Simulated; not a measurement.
Al2BN: competing structures

These are results of an electronic-structure code, DFT PBE, scalar-relativistic, plane waves, PAW, not measurements. All cells share a 420 eV cutoff and Γ-centred k meshes spaced at most about 0.3 Å⁻¹ (about 0.25 or finer for metals, 2π included). No spin polarisation.

Energies over the elements count from the elements' standard structures at the same level (N₂ as a molecule), with no fitted energy shifts.

Temperature and zero-point effects are left out. The comparison covers the computed candidates alone. No dispersion correction is applied, so the spacing and binding between layers, chains or molecules are poorly described (P6/mmm at 18.4 Å³/atom), and this can change margins and order among such cells.

Invented guesses were relaxed alike, and ends that match in structure were merged. ΔE counts from the first row. Coordination counts B or N atoms around Al (for each partner element, those within 1.25 times its shortest distance or 1.15 times the sum of covalent radii, where it is the nearest in units of that sum or under 1.3; the shortest distance is added where it exceeds 1.18 times the sum of covalent radii). The ends were matched against large subsets of the Crystallography Open Database and the Materials Project, so a missing match doesn't prove that a structure is unreported.

```
#           reached from  type and space group  atoms  Å³/atom     coordination  ΔE (meV/atom)  gap on mesh (eV)  in databases
1  Sm2AsSe type (P4/mmm)      P4/mmm (No. 123)      4     10.1             Al 6              0              0.00      no match
2            random cell      P6/mmm (No. 191)      4     15.7  Al 3 from 3.0 Å            283              0.00      no match
3  Ga2FeCo type (P4/mmm)      P4/mmm (No. 123)      4      9.8             Al 8            575              0.00      no match
4            random cell        R-3m (No. 166)      4     12.0             Al 2            709              0.00      no match
5            random cell      P6/mmm (No. 191)      4     18.4             Al 2           1113              0.00      no match
```

The lowest: Space group P4/mmm (No. 123), tetragonal, a = 3.023 Å, c = 4.402 Å. Al on its first site is surrounded by 4 B at 2.14 Å and 2 N at 2.20 Å; Al on its second site has 4 N at 2.14 Å and 2 B at 2.20 Å; B is surrounded by 6 Al at 2.14–2.20 Å; N is surrounded by 6 Al at 2.14–2.20 Å. Its energy over the elements is −0.01 eV/atom. The formation energy is too near zero to say whether this cell lies below the elements. An observed structure of this formula, if there is one, may be missing.

```yaml
crystal:
  lattice:
    - [3.02258, 0.00000, 0.00000]
    - [0.00000, 3.02258, 0.00000]
    - [0.00000, 0.00000, 4.40244]
  atoms:
    - { symbol: Al, position: [0.00000, 0.00000, 0.50000] }
    - { symbol: Al, position: [0.50000, 0.50000, 0.00000] }
    - { symbol: B, position: [0.50000, 0.50000, 0.50000] }
    - { symbol: N, position: [0.00000, 0.00000, 0.00000] }
```

The second: Space group P6/mmm (No. 191), hexagonal, a = 5.230 Å, c = 2.657 Å. Al is surrounded by 2 Al at 2.66 Å, 3 Al at 3.02 Å, 3 N at 3.02 Å and 6 B at 3.30 Å; B has 2 N at 1.33 Å, 2 B at 2.66 Å and 12 Al at 3.30 Å; N has 2 B at 1.33 Å, 2 N at 2.66 Å and 6 Al at 3.02 Å. Counting B or N atoms around Al, the first has Al 6 and the second has Al 3 from 3.0 Å. Cells relaxed within their symmetry can be saddle points.

```cif
data_structure
_symmetry_space_group_name_H-M 'P 1'
_symmetry_Int_Tables_number 1
_cell_length_a 5.2296
_cell_length_b 5.2296
_cell_length_c 2.6575
_cell_angle_alpha 90.000
_cell_angle_beta 90.000
_cell_angle_gamma 120.000
_cell_volume 62.94
loop_
_atom_site_label
_atom_site_type_symbol
_atom_site_fract_x
_atom_site_fract_y
_atom_site_fract_z
_atom_site_occupancy
Al1 Al 0.33333 0.66667 0.00000 1
Al2 Al 0.66667 0.33333 0.00000 1
B1 B 0.00000 0.00000 0.50000 1
N1 N 0.00000 0.00000 0.00000 1
```

Some types were kept out of the candidates beforehand, so the set may lack a known form.
